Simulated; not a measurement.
An input:

Input:
```yaml
crystal:
  lattice:
    - [-3.6443994283, 3.6443994283, 2.8098808784]
    - [3.6443994283, -3.6443994283, 2.8098808784]
    - [3.6443994283, 3.6443994283, -2.8098808784]
  atoms:
    - { symbol: Na, position: [0.1740965825, 0.3259034175, 0.5] }
    - { symbol: Na, position: [0.8259034175, 0.6740965825, 0.5] }
    - { symbol: Na, position: [0.3259034175, 0.8259034175, 0.1518068349] }
    - { symbol: Na, position: [0.6740965825, 0.1740965825, 0.8481931651] }
    - { symbol: Au, position: [0.75, 0.75, 0.0] }
    - { symbol: Au, position: [0.25, 0.25, 0.0] }
kpoints:
  mp_grid: { grid: [9, 9, 9] }
  band_path:
    path:
      - [[0.0, 0.0, 0.0], [0.0, 0.0, 0.5], [-0.5, 0.5, 0.5], [0.0, 0.0, 0.0], [0.3986154247, 0.3986154247, -0.3986154247]]  # Γ-X-M-Γ-Z
      - [[-0.3986154247, 0.6013845753, 0.3986154247], [-0.5, 0.5, 0.5]]  # Z_0-M
      - [[0.0, 0.0, 0.5], [0.25, 0.25, 0.25], [0.0, 0.5, 0.0], [0.0, 0.0, 0.0]]  # X-P-N-Γ
    npoints: 14
hamiltonian:
  xc: r2scan
  pseudopotentials: { kind: paw }
scf:
  n_extra_bands: 12
  convergence: { dr2_threshold: 0.0000000001 }
  occupations: { method: gaussian, width: 0.1 }
checkpoint: { write: metal.run }
output:
  forces: true
  stress: true
  eigenvalues: true
  cutoff_correction: 700 eV
  dos:
    e_range: [-15.0, 12.0]
    de: 0.05
    nscf_kmesh: { grid: [14, 14, 14] }
    projected: { site_lists: { cell: [Au, Na] } }
```

Q: How many symmetry operations and irreducible k-points will the run report?

A: 16 operations, 75 of 729 k-points.

Q: With a cutoff of 500 eV, how many plane waves at Γ?

A: 3791.

It took roughly 2.9 core-minutes on shared server cores.

Space group I4/mcm. The first step of the workflow began from a Materials Project structure, measured or hypothetical; the Crystallography Open Database files this formula in space group No. 140, but the cells were not matched. Its standing as an ambient phase is unchecked. Symmetry was held in the r²SCAN relaxation; whether a distortion lowers the energy is not shown. Scalar-relativistic: spin–orbit coupling is off unless named, which matters more the heavier the elements.

Potentials: the later of the program's two PAW sets.

The program is a plane-wave DFT code.
